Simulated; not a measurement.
LiNbO$_{3}$ in space group R3c (No. 161; Li on 6a, Nb on 6a, O on 18b) under volume change, DFT-r²SCAN with PAW potentials, shape and atoms relaxed at each volume.

| V (Å³/atom) | E − E(relaxed) (meV/atom) | P (GPa) | gap on the k-mesh (eV) |
|---|---|---|---|
| 9.626 | 37.4 | 13.73 | 4.12 |
| 9.943 | 15.7 | 8.40 | 4.09 |
| 10.260 | 3.7 | 3.83 | 4.06 |
| 10.578 | 0.0 | 0.00 | 4.03 |
| 10.895 | ___ | ___ | ___ |
| 11.212 | ___ | ___ | ___ |
| 11.530 | 25.1 | -7.47 | 3.96 |

**Question.** Some entries are withheld; supply them.

**Answer.** 
- 11.212, E − E(relaxed) (meV/atom): 12.0
- 11.212, P (GPa): -5.64
- 11.212, gap on the k-mesh (eV): 3.98
- 10.895, E − E(relaxed) (meV/atom): 3.2
- 10.895, P (GPa): -3.15
- 10.895, gap on the k-mesh (eV): 4.01

**Question.** What does a third-order Birch–Murnaghan fit give for V₀, B₀ and B′?

**Answer.** V₀ = 10.58 Å³/atom, B₀ = 112 GPa, B′ = 5.6.

**Question.** How does the gap respond to pressure near equilibrium?

**Answer.** dE_g/d ln V ≈ -0.9 eV, so dE_g/dP = −(dE_g/d ln V)/B₀ ≈ 7.9 meV/GPa (for the gap sampled on this mesh).

Symmetry was held in the r²SCAN relaxation. No spin polarisation was allowed. Spin–orbit coupling is left out wherever it is not named.

Potentials: the earlier of the program's two PAW sets. The files were generated under PBE; for other functionals the program regenerates the frozen cores, and for LDA and PBEsol the local potential too.
